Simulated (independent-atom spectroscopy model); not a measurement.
Simulated ion backscattering from a thin film (Rutherford cross sections with L'Ecuyer screening, mean atomic weights, no energy loss or resonances); ideal resolution, and atoms about as light as the ion give no peak. Conditions: 2.3 MeV ⁴He ions, scattering angle 150°.

**Question.** Which composition gives this spectrum?

| energy (keV) | relative intensity |
| --- | --- |
| 1759 | 25.4 |
| 2118 | 100.0 |

In this model the signal per atom, relative to the largest, is 0.127 for the peak at 1759, 1.00 for the peak at 2118.

A. TaFe
B. Ta₆Fe₇
C. TaFe₂
D. Ta₇Fe₆

**Answer.** C. Assignments: 1759 Fe, 2118 Ta. Intensity over signal per atom gives Fe 25.4/0.127 ≈ 200, Ta 100.0/1.00 ≈ 100, in the ratio 2 : 1.
